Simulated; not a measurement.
**AcAs (zincblende structure)**

Method: PBEsol, scalar-relativistic; no spin polarisation; PAW, 600 eV, Γ-centred 6×6×6 mesh, 0.05 eV Gaussian smearing. The datasets are the program's generated set soft_2.

```yaml
crystal:
  lattice:
    - [0.00000, 3.47898, 3.47898]
    - [3.47898, 0.00000, 3.47898]
    - [3.47898, 3.47898, 0.00000]
  atoms:
    - { symbol: Ac, position: [0.00000, 0.00000, 0.00000] }
    - { symbol: As, position: [0.25000, 0.25000, 0.25000] }
```

This is a trial structure made by placing the elements on a prototype's sites, so it needn't be the stable form.

The cell above was scaled in volume, its shape and atoms being fixed by the lattice's symmetry. Energies are counted from the cell above.

Cell and atoms are those of this level's equilibrium.

```csv
V (Å³/atom),ΔE (meV/atom),P from the stress (GPa)
40.423,9.80,1.87
41.265,2.51,0.92
42.107,0.00,0.05
42.949,1.83,-0.73
43.791,7.59,-1.45
```

Question: Do the energies and the pressures agree? Compare −ΔE/ΔV between neighbouring points (1 meV/Å³ = 0.1602 GPa) with the mean of their pressures.

Answer: 
| interval (Å³/atom) | −ΔE/ΔV (GPa) | mean P (GPa) |
| --- | --- | --- |
| 40.42 to 41.26 | 1.4 | 1.4 |
| 41.26 to 42.11 | 0.5 | 0.5 |
| 42.11 to 42.95 | -0.3 | -0.3 |
| 42.95 to 43.79 | -1.1 | -1.1 |
They differ by 0.01 GPa at most.

Question: What do the two routes give for V0, B0 and B0′?

Answer: A third-order Birch–Murnaghan fit of the energies: V0 = 42.16 Å³/atom, B0 = 41 GPa, B0′ = 3.9. A polynomial of P in ln V, with B = −dP/d ln V at P = 0: V0 = 42.16 Å³/atom, B0 = 41 GPa, B0′ = 3.9.

B0·V0 = 41.0 GPa × 42.16 Å³ = 10.79 eV/atom sets the scale: near the minimum ΔE ≈ ½ B0 V0 x², with x = V/V0 − 1, and a pressure of 0.4 GPa squeezes the volume by about 1 %. At the ends of the curve: x = −4.1 % predicts 9.2 meV/atom and the run gives 9.8; x = +3.9 % predicts 8.1 meV/atom and the run gives 7.6. Compression costs more and expansion less than the parabola says, since the crystal stiffens as it shrinks; B0′ measures that.

No spin–orbit coupling, a notable omission for heavy elements.

Time and hardware: 5 of the runs behind this (PBEsol single point; inputs of 2 atoms) took 3 to 17 s of wall time each (median 3.5 s), on 4 threads (processor not recorded). Launch command: `dft run input.yaml --threads 4 --pin off --max-ram 4096MiB --backend cpu --events-out ev --progress --plain --runs-dir out`. The program was a development build.
